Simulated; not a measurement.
This run works on a generated trial structure, not on a known crystal.

Input and command of a plane-wave DFT calculation:

```yaml
crystal:
  lattice:
    - [6.39792306, 0.0, 0.0]
    - [0.0, 6.39792306, 0.0]
    - [0.0, 0.0, 3.7277527]
  atoms:
    - { symbol: Te, position: [0.32642001, 0.67357999, 0.0] }
    - { symbol: Te, position: [0.82642001, 0.82642001, 0.5] }
    - { symbol: Te, position: [0.17357999, 0.17357999, 0.5] }
    - { symbol: Te, position: [0.67357999, 0.32642001, 0.0] }
    - { symbol: O, position: [0.3113555, 0.3113555, 0.0] }
    - { symbol: O, position: [0.1886445, 0.8113555, 0.5] }
    - { symbol: O, position: [0.8113555, 0.1886445, 0.5] }
    - { symbol: O, position: [0.6886445, 0.6886445, 0.0] }
basis:
  ecutwfc: 420
kpoints:
  mp_grid: { grid: [3, 3, 4] }
hamiltonian:
  xc: pbe
scf:
  occupations: { method: gaussian, width: 0.2 }
  lower_state_search: "off"
output:
  forces: true
  stress: true
  eigenvalues: true
relax:
  adjacent_minimum: "off"
  f_tol: 0.08
  max_steps: 16
  cell: { stress_tol: 0.8 }
```

```bash
dft run input.yaml --threads 1 --pin off --max-ram 2560MiB --backend cpu --events-out ev --progress --plain --runs-dir out
```

Processor: Arm Neoverse V2, 1 thread, on a host shared with other jobs.

Problem. Estimate time, memory and problem size.

Solution. About 72 s, peak memory 0.44 GiB. It solves 53 bands at 9 k points (after reduction by symmetry) with about 3875 plane waves (on the last cell), in 94 SCF iterations over 15 ionic steps.
